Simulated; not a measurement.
## Fields on a plane of HgO (space group P3_121)

```yaml
crystal:
  lattice:
    - [3.63084, 0.00000, 0.00000]
    - [-1.81542, 3.14440, 0.00000]
    - [0.00000, 0.00000, 8.82081]
  atoms:
    - { symbol: Hg, position: [0.23028, 0.23028, 0.50000] }
    - { symbol: Hg, position: [0.76972, 0.00000, 0.83333] }
    - { symbol: Hg, position: [0.00000, 0.76972, 0.16667] }
    - { symbol: O, position: [0.55388, 0.55388, 0.00000] }
    - { symbol: O, position: [0.44612, 0.00000, 0.33333] }
    - { symbol: O, position: [0.00000, 0.44612, 0.66667] }
```

The slice is a (0001) plane (indices of the conventional cell) through the point (0.000, 0.770, 0.167) (fractional), spanned by u = [110] and v = [1 -1 0] in vectors of this cell: u (3.63 Å) and v (6.29 Å, at 90° to u). It covers one period; positions are fractions (u, v).

Atoms on it: Hg at (0.00, 0.00); Hg at (0.50, 0.50).

These are r2SCAN (plane waves to 500 eV, PAW, scalar-relativistic) values and carry that method's errors. k mesh 10×10×4. These are valence fields of a PAW run, semicore shells included where kept as valence: close to a nucleus they are smooth pseudo fields. HgO was relaxed with its symmetry unable to fall. Spin-orbit coupling is left out, though Hg is heavy. This structure of HgO comes from the Materials Project and wasn't matched to a measured cell, so whether it has been observed is unchecked; the measured ambient cells at hand have space group No. 62.

| v \ u | 0.00 | 0.14 | 0.29 | 0.43 | 0.57 | 0.71 | 0.86 |
|---|---|---|---|---|---|---|---|
| 0.92 | 0.9 | 0.5 | -0.4 | -1.2 | -1.1 | -0.5 | 0.5 |
| 0.83 | -0.2 | -0.4 | -1.0 | -1.4 | -1.3 | -0.9 | -0.5 |
| 0.75 | -1.1 | -1.2 | -1.2 | -1.1 | -1.1 | -1.2 | -1.1 |
| 0.67 | -1.4 | -1.2 | -0.7 | -0.3 | -0.3 | -0.7 | -1.1 |
| 0.58 | -1.2 | -0.9 | 0.0 | 0.8 | 0.8 | 0.0 | -0.8 |
| 0.50 | -1.2 | -0.7 | 0.4 | 1.1 | 1.1 | 0.4 | -0.7 |
| 0.42 | -1.2 | -0.8 | 0.0 | 0.8 | 0.8 | 0.0 | -0.9 |
| 0.33 | -1.4 | -1.1 | -0.7 | -0.3 | -0.3 | -0.7 | -1.2 |
| 0.25 | -1.1 | -1.1 | -1.2 | -1.1 | -1.1 | -1.2 | -1.2 |
| 0.17 | -0.2 | -0.5 | -0.9 | -1.3 | -1.4 | -1.0 | -0.4 |
| 0.08 | 0.9 | 0.5 | -0.4 | -1.1 | -1.2 | -0.4 | 0.5 |
| 0.00 | 1.2 | 0.9 | -0.2 | -1.0 | -1.0 | -0.2 | 0.9 |

Values: log₁₀ of the valence density in e/Å³. The scale is logarithmic, as a density can span decades between atoms and voids.

| v \ u | 0.00 | 0.14 | 0.29 | 0.43 | 0.57 | 0.71 | 0.86 |
|---|---|---|---|---|---|---|---|
| 0.88 | 0.022 | 0.019 | 0.007 | 0.001 | 0.001 | 0.004 | 0.011 |
| 0.75 | 0.002 | 0.002 | 0.001 | 0.001 | 0.001 | 0.001 | 0.001 |
| 0.62 | 0.001 | 0.001 | 0.008 | 0.017 | 0.019 | 0.006 | 0.002 |
| 0.50 | 0.001 | 0.003 | 0.019 | 0.024 | 0.032 | 0.017 | 0.004 |
| 0.38 | 0.001 | 0.002 | 0.006 | 0.019 | 0.020 | 0.013 | 0.003 |
| 0.25 | 0.001 | 0.001 | 0.001 | 0.002 | 0.002 | 0.002 | 0.001 |
| 0.12 | 0.020 | 0.013 | 0.003 | 0.002 | 0.001 | 0.003 | 0.013 |
| 0.00 | 0.051 | 0.019 | 0.009 | 0.002 | 0.001 | 0.009 | 0.016 |

Values: density of the highest valence band (whole band, smooth part) in e/Å³.
